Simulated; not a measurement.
## Notes on PdC5

```xyz
12
Lattice="0.0000 5.0039 0.0000 5.0039 0.0000 0.0000 2.5020 2.5020 -3.8814" Properties=species:S:1:pos:R:3 pbc="T T T"
C     0.0000    0.0000    0.0000
C     2.5020    2.5020    0.0000
Pd    2.5020    2.5020   -1.9407
Pd    5.0039    5.0039   -1.9407
C     3.2525    5.7545   -2.7946
C     4.2533    3.2525   -2.7946
C     6.7553    4.2533   -2.7946
C     5.7545    6.7553   -2.7946
C     3.2525    4.2533   -1.0868
C     4.2533    1.7514   -1.0868
C     1.7514    0.7506   -1.0868
C     0.7506    3.2525   -1.0868
```

Method: PBEsol, spin-orbit coupling; PAW, plane waves to 420 eV, 5×5×5 Γ-centred mesh, fermi-dirac occupations (width 0.0305 eV), atoms fixed.

The state carries no moments; the state need not be the lowest.

Task: Which atom feels the largest force, and which way?

Result: The largest is on C6 (and as large on other atoms): 4.15 eV/Å, components (1.82, -1.82, -3.25). It makes 122° with the line to a nearest neighbour, Pd3 at 2.09 Å.

Task: Is the cell too large or too small?

Result: The pressure is 37.5 GPa (compression positive), so with the atoms held at these fractions the cell would first expand; the forces are large, so a full relaxation may end otherwise. The principal stresses 29.7, 29.7, 53.2 GPa differ, so its shape would change too.

Task: What happens at the Fermi level?

Result: It is a metal, with about 6.4 states/eV a cell as the mean within 0.25 eV of the Fermi level, mostly C p (61 %), C s (21 %) and Pd d (16 %).

Origin: a known structure type with other elements, at an estimated volume, so it need not be a known compound. Caveats: the k mesh is coarse if the cell is a metal; atoms or cell far from equilibrium.

The run behind this (12 atoms in its input) took 45 s on 4 threads (processor not recorded). The program was a development build.
